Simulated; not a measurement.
Here is the system:

Cr2N:
```
CELL_PARAMETERS angstrom
      4.58508     0.00000     0.00000
      0.00000     2.84267     0.00000
     -0.26689     0.00000     4.92492
ATOMIC_POSITIONS crystal
  N  0.00000 0.00000 0.00000
  Cr 0.74164 0.50000 0.82093
  Cr 0.25836 0.50000 0.17907
  N  0.00000 0.50000 0.50000
  Cr 0.74164 0.00000 0.32093
  Cr 0.25836 0.00000 0.67907
```
The run is spin-polarised.

This is the r²SCAN-relaxed structure.

Question: All from plane-wave PAW r²SCAN, unless another level is named. Predict the magnetic order.

Answer: antiferromagnetic.

Question: Next, the Bader charges?

Answer: N -1.58, Cr +0.79 e.

Space group C2/m. The cell is a constructed one: a structure type filled with these elements; neither database checked (COD, Materials Project) lists it. COD files the formula under space group No. 162, so this cell is another polymorph or a model. Its standing as an ambient phase is unchecked. The cell was relaxed with r²SCAN under the symmetry of its start, as lowered by the spin order; its stability against distortions is not shown here. The final state is antiferromagnetic, chosen from 5 collinear starts compared on coarse meshes (ties went to the first, and starts can fall back to one state), not a proven ground state. Other orbital occupations within this spin state were not tried. No Hubbard U is applied. For itinerant 3d metals, meta-GGAs of the SCAN family and hybrids are commonly reported to give too large moments.

Potentials: the earlier of the program's two PAW sets. The files were generated under PBE; for other functionals the program regenerates the frozen cores, and for LDA and PBEsol the local potential too.
